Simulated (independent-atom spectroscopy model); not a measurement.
X-ray reflectivity of AlAs / Si

Model calculation of the specular X-ray reflectivity by Parratt recursion with Névot-Croce roughness and Henke factors; no beam divergence or background; θ is the grazing angle of incidence, not 2θ. Photon energy 8047.8 eV; layers from the top.

```tsv
layer	density (g/cm³)	thickness (nm)	roughness of its top (nm)
AlAs	3.29	2.8	0.75
Si	2.33	substrate	0.54
```

(θ (°), log₁₀ R): (0.100, -0.01), (0.150, -0.02), (0.200, -0.04), (0.250, -0.81), (0.300, -1.34), (0.350, -1.68), (0.400, -1.95), (0.450, -2.17), (0.500, -2.36), (0.550, -2.54), (0.600, -2.71), (0.650, -2.86), (0.700, -3.02), (0.750, -3.17), (0.800, -3.31), (0.850, -3.46), (0.900, -3.61), (0.950, -3.76), (1.000, -3.91), (1.050, -4.07), (1.100, -4.23), (1.150, -4.40), (1.200, -4.57), (1.250, -4.75), (1.300, -4.94), (1.350, -5.13), (1.400, -5.33), (1.450, -5.54), (1.500, -5.74), (1.550, -5.94), (1.600, -6.11), (1.650, -6.25), (1.700, -6.35), (1.750, -6.42), (1.800, -6.47), (1.850, -6.51), (1.900, -6.55), (1.950, -6.60), (2.000, -6.65), (2.050, -6.71)

The reflectivity stays below one half from 0.25° on. Away from its ends the grid shows no minima deeper than 0.02 in log₁₀ R, and log₁₀ R is -6.7 at 2.05°.
